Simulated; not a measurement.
How far is this GePt from the hull?

Theory: DFT PBE, scalar-relativistic, plane waves, PAW. All cells share a 420 eV cutoff and Γ-centred k meshes spaced at most about 0.3 Å⁻¹ (about 0.25 or finer for metals, 2π included). No spin polarisation.

Formation energies are uncorrected and refer to the elements' standard structures at the same level.

These are static total energies at zero pressure. These runs have no spin–orbit coupling, which can matter for Pt.

The competitors are the elements and 6 reference phases of this chemical system (from databases or known types: Ge2Pt, Ge2Pt3, Ge3Pt2, GePt, GePt2, GePt3), relaxed at the same level; other known phases may be missing.

The candidate was reached from: random cell.

```yaml
crystal:
  lattice:
    - [4.52553, 0.00000, 0.00000]
    - [-2.26276, 3.91922, 0.00000]
    - [0.00000, 0.00000, 4.94859]
  atoms:
    - { symbol: Ge, position: [0.33333, 0.66667, 0.00000] }
    - { symbol: Ge, position: [0.66667, 0.33333, 0.00000] }
    - { symbol: Pt, position: [0.33333, 0.66667, 0.50000] }
    - { symbol: Pt, position: [0.66667, 0.33333, 0.50000] }
```

Problem. Where does it stand against these competitors?

Solution. Not the lowest form: another structure of the same formula lies lower. Its formation energy is 0.154 eV/atom. The lowest competing phase at this composition is this:

```json
{"phase": "GePt", "space group": "Pnma (No. 62)", "source": "COD", "share of atoms": "1.0000", "ΔE_f (eV/atom)": "-0.467"}
```

The candidate lies 0.62 eV/atom above this phase. The candidate matches no cell in the subsets of the Crystallography Open Database and the Materials Project at hand. A phase this far over the hull is unlikely to be made. It holds Ge–Ge nets (shortest 2.61 Å).
